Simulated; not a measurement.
How far is this In3TeW from the hull?

The calculation used DFT PBE, scalar-relativistic, plane waves, PAW. All cells share a 420 eV cutoff and Γ-centred k meshes spaced at most about 0.3 Å⁻¹ (about 0.25 or finer for metals, 2π included). No spin polarisation.

Formation energies are uncorrected and refer to the elements' standard structures at the same level.

Temperature and zero-point effects are left out. These runs have no spin–orbit coupling, which can matter for Te and W. The reference form of Te is held partly by dispersion forces, which this level lacks.

The competitors are the elements and 8 reference phases of this chemical system (from databases or known types: In2Te3, In2Te5, In2W, In3Te4, In4Te3, In7Te10, InTe, Te2W), relaxed at the same level; other known phases may be missing.

The candidate was reached from: Ce3InC type (Pm-3m).

```
CELL_PARAMETERS angstrom
5.39370 0.00000 0.00000
0.00000 5.39370 0.00000
0.00000 0.00000 5.39370
ATOMIC_POSITIONS crystal
In 0.50000 0.50000 0.00000
In 0.00000 0.50000 0.50000
In 0.50000 0.00000 0.50000
Te 0.00000 0.00000 0.00000
W 0.50000 0.50000 0.50000
```

The lowest competing mixture at this composition:

```tsv
phase	space group	source	share of atoms	ΔE_f (eV/atom)
In	-	element	0.3333	-0.0017
W	-	element	0.2000	0.000
In4Te3	Pnnm (No. 58)	Materials Project	0.4667	-0.286
```

The lowest database cell of In (-0.0017) lies slightly below the reference, hence the non-zero entry.

Q: What are the hull's energy here, the candidate's formation energy and its margin?

A: The hull lies at -0.134 eV/atom, the weighted sum of the last column. The candidate has 0.831 eV/atom, which is 0.96 eV/atom above it. The candidate matches no cell in the subsets of the Crystallography Open Database and the Materials Project at hand. A phase this far over the hull is unlikely to be made. It has the antiperovskite type.
